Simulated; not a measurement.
With the unnamed program at the PBEsol level (PAW), GaAs in the wurtzite structure (P6_3mc) relaxes to a = 3.988 Å, c = 6.573 Å. Ga has 4 nearest neighbours from 2.45 Å (tetrahedral); As has 4 nearest neighbours from 2.45 Å (tetrahedral). Its formation energy from the elements is -0.31 eV/atom, with no fitted shifts.

The Kohn–Sham gap is 0.43 eV (direct). The valence maximum lies at Γ and the conduction minimum at Γ. The screened hybrid HSE06 puts the gap at 1.40 eV. Gap from PBEsol with spin–orbit coupling: 0.32 eV. The electron mass is 0.029 mₑ (isotropic).

The bulk modulus is 687 kbar. The relaxed-ion elastic constants in GPa are C11 = 132, C12 = 44.8, C13 = 29.0, C33 = 154, C44 = 34.5. The elastic constants imply a Debye temperature near 331 K.

The first step of the workflow began from a Materials Project structure, measured or hypothetical; the Crystallography Open Database copy checked does not list it. It is not the phase usual at ambient conditions (space group No. 216). The PBEsol relaxation kept the symmetry of its start; whether a distortion lowers the energy is not shown. The references are the lowest solids computed at this level, not always the standard phases. Scalar-relativistic: spin–orbit coupling is off unless named, which matters more the heavier the elements.

Potentials: the later of the program's two PAW sets.
